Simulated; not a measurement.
Input file for the program:

Input:
```yaml
crystal:
  lattice:
    - [-1.939490751, 1.939490751, 4.7062910395]
    - [1.939490751, -1.939490751, 4.7062910395]
    - [1.939490751, 1.939490751, -4.7062910395]
  atoms:
    - { symbol: Y, position: [0.0, 0.0, 0.0] }
    - { symbol: Ni, position: [0.25, 0.75, 0.5] }
    - { symbol: Ni, position: [0.75, 0.25, 0.5] }
    - { symbol: P, position: [0.3764269906, 0.3764269906, 0.0] }
    - { symbol: P, position: [0.6235730094, 0.6235730094, 0.0] }
kpoints:
  mp_grid: { grid: [11, 11, 11] }
  band_path:
    path:
      - [[0.0, 0.0, 0.0], [0.0, 0.0, 0.5], [0.25, 0.25, 0.25], [0.0, 0.5, 0.0], [0.0, 0.0, 0.0], [0.5, 0.5, -0.5], [0.2924578378, 0.7075421622, -0.2924578378]]  # Γ-X-P-N-Γ-M-S
      - [[-0.2924578378, 0.2924578378, 0.2924578378], [0.0, 0.0, 0.0]]  # S_0-Γ
      - [[0.0, 0.0, 0.5], [-0.0849156755, 0.0849156755, 0.5]]  # X-R
      - [[0.5, 0.5, -0.0849156755], [0.5, 0.5, -0.5]]  # G-M
    npoints: 8
basis: { xc_grid: 2 }
hamiltonian:
  xc: pbe
  pseudopotentials: { kind: paw }
magnetization: { noncollinear: true, spin_orbit: true }
scf:
  n_extra_bands: 13
  convergence: { dr2_threshold: 0.0000000001 }
  occupations: { method: gaussian, width: 0.05 }
output: { eigenvalues: true }
```

Output (shortened):

```
Pseudopotential: Y, paw_fr, valence charge 11
Pseudopotential: Ni, paw_fr, valence charge 18
Pseudopotential: P, paw_fr, valence charge 5
Functional definition: PBE
non-collinear run that drives no moment, with spin-orbit …
Crystal: 5 atoms, lattice volume = 70.813 Å³
Basis set: ecut = 420 eV, 1371 PW (Γ), exchange–correlation on 80×80×80 points (8 copies of the dense FFT grid, shifted against one another)
Bands: 70, of which v1, the nominal top of the filled ones, is band 57 counted from 1 (56 counted from 0)
Symmetry: 16 space group operations + 16 with time reversal
k-points: 126 of 1331
Projection manifold: j_resolved (fully-relativistic pseudo-atomic orbitals)
SCF iter   1: F=—  HF=-17046.481070 eV  |F-HF|=—  |Δ(HF+E_count)|=         —  Δρ=7.09e-2  dr2=3.54e0  dr2_m=0.00e0 (ungated)  ethr=3.10e-3  |M|=0.00e0 ∫|m|=0.00e0 μB  |m|>n=0.0e0 m-floor=0.0e0 τ_xc=0.0e0  β_m=0.30  ⟨swp⟩=6.5  Hψ=20589  notcnv=0  defer=30
preconditioner: auto → Kerker (q_TF=auto, 2.631 Å⁻¹)
spin=Noncollinear: Kerker preconditioning applied to the charge; magnetization (m_x, m_y, m_z) channels mix plain (no charge-response kernel on spin).
SCF iter   2: F=—  HF=-17046.211069 eV  |F-HF|=—  |Δ(HF+E_count)|=   2.70e-1  Δρ=3.08e-2  dr2=5.17e-1  dr2_m=0.00e0 (ungated)  ethr=3.10e-3  |M|=0.00e0 ∫|m|=0.00e0 μB  |m|>n=0.0e0 m-floor=0.0e0 τ_xc=0.0e0  β_m=0.30  ⟨swp⟩=2.0  Hψ=6633  notcnv=0  defer=878
SCF iter   3: F=—  HF=-17046.108024 eV  |F-HF|=—  |Δ(HF+E_count)|=   1.03e-1  Δρ=2.41e-2  dr2=5.39e-1  dr2_m=0.00e0 (ungated)  ethr=9.08e-4  |M|=0.00e0 ∫|m|=0.00e0 μB  |m|>n=0.0e0 m-floor=0.0e0 τ_xc=0.0e0  β_m=0.27  ⟨swp⟩=2.0  Hψ=5673  notcnv=0  defer=882
SCF iter   4: F=—  HF=-17046.005586 eV  |F-HF|=—  |Δ(HF+E_count)|=   1.02e-1  Δρ=8.74e-3  dr2=4.89e-2  dr2_m=0.00e0 (ungated)  ethr=9.08e-4  |M|=0.00e0 ∫|m|=0.00e0 μB  |m|>n=0.0e0 m-floor=0.0e0 τ_xc=0.0e0  β_m=0.70  ⟨swp⟩=2.0  Hψ=5702  notcnv=0  defer=888
SCF iter   5: F=—  HF=-17045.988130 eV  |F-HF|=—  |Δ(HF+E_count)|=   1.75e-2  Δρ=3.45e-3  dr2=4.89e-3  dr2_m=0.00e0 (ungated)  ethr=8.58e-5  |M|=0.00e0 ∫|m|=0.00e0 μB  |m|>n=0.0e0 m-floor=0.0e0 τ_xc=0.0e0  β_m=0.82  ⟨swp⟩=2.1  Hψ=6676  notcnv=0  defer=886
SCF iter   6: F=—  HF=-17045.987365 eV  |F-HF|=—  |Δ(HF+E_count)|=   7.65e-4  Δρ=5.27e-4  dr2=2.21e-4  dr2_m=0.00e0 (ungated)  ethr=8.58e-6  |M|=0.00e0 ∫|m|=0.00e0 μB  |m|>n=0.0e0 m-floor=0.0e0 τ_xc=0.0e0  β_m=0.87  ⟨swp⟩=2.0  Hψ=5450  notcnv=0  defer=886
SCF iter   7: F=—  HF=-17045.987438 eV  |F-HF|=—  |Δ(HF+E_count)|=   7.30e-5  Δρ=8.38e-4  dr2=3.97e-4  dr2_m=0.00e0 (ungated)  ethr=3.87e-7  |M|=0.00e0 ∫|m|=0.00e0 μB  |m|>n=0.0e0 m-floor=0.0e0 τ_xc=0.0e0  β_m=0.87  ⟨swp⟩=2.0  Hψ=5379  notcnv=0  defer=886
SCF iter   8: F=—  HF=-17045.987399 eV  |F-HF|=—  |Δ(HF+E_count)|=   3.88e-5  Δρ=6.41e-5  dr2=2.06e-6  dr2_m=0.00e0 (ungated)  ethr=3.87e-7  |M|=0.00e0 ∫|m|=0.00e0 μB  |m|>n=0.0e0 m-floor=0.0e0 τ_xc=0.0e0  β_m=0.94  ⟨swp⟩=2.0  Hψ=5286  notcnv=0  defer=886
SCF iter  12: F=-17045.987454 eV  HF=-17045.987454 eV  |F-HF|=2.18e-11  |Δ(HF+E_count)|=  4.00e-10  Δρ=2.76e-7  dr2=6.08e-11  dr2_m=0.00e0 (ungated)  ethr=1.00e-12  |M|=0.00e0 ∫|m|=0.00e0 μB  |m|>n=0.0e0 m-floor=0.0e0 τ_xc=0.0e0  ⟨swp⟩=8.7  Hψ=17987  notcnv=0
SCF 1 converged in 12 iterations: F = -17045.987454 eV  dr2 = 6.08e-11
NSCF: frozen V_eff on 76 k-points
SCF converged after 12 iterations
Magnetization: |M| = 0.0000 μB,  M = (+0.0000, +0.0000, +0.0000) μB
Absolute magnetization: 0.0000 μB (∫|m|)
  site 0: m = (+0.0000, +0.0000, +0.0000) μB, |m| = 0.0000 μB  (R = 1.23 Å)
  site 1: m = (+0.0000, +0.0000, +0.0000) μB, |m| = 0.0000 μB  (R = 0.94 Å)
  site 2: m = (+0.0000, +0.0000, +0.0000) μB, |m| = 0.0000 μB  (R = 0.94 Å)
  site 3: m = (+0.0000, +0.0000, +0.0000) μB, |m| = 0.0000 μB  (R = 0.94 Å)
  site 4: m = (+0.0000, +0.0000, +0.0000) μB, |m| = 0.0000 μB  (R = 0.94 Å)
Free energy (F): -17045.987454 eV
Harris-Foulkes:  -17045.987454 eV  (|F-HF|=2.18e-11)
Internal energy: -17045.985662 eV  (E = F + TS)
E sigma→0 (E₀):  -17045.986558 eV
Entropy (-TS):   -0.001792 eV (-0.358 meV/atom)
Fermi energy:    15.170669 eV
--- Per-component energies (eV) ---
  E_band       = -676.555917
  E_kinetic    = 1025.347621
  E_local      = -9947.873752  (includes V_loc(G=0)·N_el)
  E_nonlocal   = 1391.045936
  E_hartree    = 4266.302503
  E_xc         = -472.376892
  E_vxc        = -548.168606  (∫ρ·V_xc dr)
  E_paw        = -7230.196529  (= ΣΔE_a)
  E_vpaw       = -1129.512517  (= ΣTr[D̂ρ^β])
  E_aug_tail   = 0.001061  (compensation charges beyond the density's cutoff)
  E_ewald      = -6078.235611
  E_smearing   = -0.001792  (= −TS)
  E_closure    =  0.000000  (closes the sum)
  Σ components = -17045.987454   (vs F -17045.987454, Δ=0.00e0)
  [band-id]    e_kinetic+e_local+e_nonlocal+2·e_hartree+e_vxc+e_vpaw+e_augmentation_tail = -676.555251   (vs E_band -676.555917, Δ=6.66e-4)
--- Band table (eV; the first three rows and the last of 126) ---
  k-point 0: bands = ["-88.3216", "-88.3216", "-88.3157", "-88.3157", "-50.2323", "-50.2323", "-50.2127", "-50.2127", "-48.0625", "-48.0625", "-48.0538", "-48.0538", "-48.0227", "-48.0227", "-47.9833", "-47.9833", "-27.3849", "-27.3849", "-8.4086", "-8.4086", …
  k-point 1: bands = ["-88.3214", "-88.3214", "-88.3160", "-88.3160", "-50.2316", "-50.2316", "-50.2135", "-50.2135", "-48.0622", "-48.0622", "-48.0542", "-48.0542", "-48.0211", "-48.0211", "-47.9849", "-47.9849", "-27.3833", "-27.3833", "-8.4164", "-8.4164", …
  k-point 2: bands = ["-88.3207", "-88.3207", "-88.3166", "-88.3166", "-50.2295", "-50.2295", "-50.2156", "-50.2156", "-48.0616", "-48.0616", "-48.0554", "-48.0554", "-48.0166", "-48.0166", "-47.9889", "-47.9889", "-27.3792", "-27.3792", "-8.4364", "-8.4364", …
  k-point 125: bands = ["-88.3215", "-88.3215", "-88.3159", "-88.3159", "-50.2320", "-50.2320", "-50.2131", "-50.2131", "-48.0623", "-48.0623", "-48.0540", "-48.0540", "-48.0219", "-48.0219", "-47.9841", "-47.9841", "-27.3835", "-27.3835", "-8.4213", …
```

Cost: about 2.4 core-minutes (a rough figure) on shared cores.

Space group I4/mmm. The workflow started from a Materials Project entry (that database holds measured and hypothetical structures alike); the Crystallography Open Database files this formula in space group No. 139, but the cells were not matched. Whether it is the stable phase at ambient conditions was not checked. Symmetry was held in the PBE relaxation; of distortions, only those at the zone centre were tested. No spin polarisation was allowed.

Potentials: the later of the program's two PAW sets.

The program is a plane-wave DFT code.
